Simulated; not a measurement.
A starting guess for MgS:

```
CELL_PARAMETERS angstrom
      3.66739     0.00000     0.00000
      0.00000     3.66739     0.00000
      0.00000     0.00000     6.45757
ATOMIC_POSITIONS crystal
  Mg 0.00000 0.50000 0.00000
  Mg 0.50000 0.00000 0.50000
  S  0.00000 0.00000 0.25000
  S  0.00000 0.00000 0.75000
```

Problem. What pressure does PBE in a plane-wave PAW code find here?

Solution. 5.7 GPa.

Problem. Cell and atoms are relaxed under the start's symmetry. What changes?

Solution. The volume grows by 8.1 % and the energy changes by -42 meV/atom; space group P4_2/mmc. Structure at the end of this first relaxation, on a coarse k-mesh:
```
CELL_PARAMETERS angstrom
      3.71811     0.00000     0.00000
      0.00000     3.71811     0.00000
      0.00000     0.00000     6.79032
ATOMIC_POSITIONS crystal
  Mg 0.00000 0.50000 0.00000
  Mg 0.50000 0.00000 0.50000
  S  0.00000 0.00000 0.25000
  S  0.00000 0.00000 0.75000
```

The cell is a constructed one: a structure type filled with these elements; neither database checked (COD, Materials Project) lists it. COD files the formula under space group No. 225, so this cell is another polymorph or a model. Its standing as an ambient phase is unchecked. The cell was relaxed with PBE under the symmetry of its start; whether a distortion lowers the energy is not shown.

Potentials: the later of the program's two PAW sets.
